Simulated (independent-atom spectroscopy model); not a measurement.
Calculated for a thin film: kinematic factor at the mean atomic weight, Rutherford cross section in the laboratory frame with L'Ecuyer screening, area = atoms × cross section. Energy loss, isotope splitting and nuclear resonances are left out, resolution is ideal, and atoms about as light as the ion give no peak. Conditions: 2 MeV ⁴He ions, scattering angle 160°.

Problem. Every element of the compound shows at least one peak. Which elements are present, and in what ratio?

```
energy (keV)  relative intensity
        1566                82.0
        1615               100.0
        1675                70.5
```

In this model the signal per atom, relative to the largest, is 0.581 for the peak at 1566, 0.709 for the peak at 1615, 1.00 for the peak at 1675.

Solution. SrCu₂Ge₂. Assignments: 1566 Cu, 1615 Ge, 1675 Sr. Intensity over signal per atom gives Cu 82.0/0.581 ≈ 140, Ge 100.0/0.709 ≈ 140, Sr 70.5/1.00 ≈ 71, in the ratio 2 : 2 : 1.
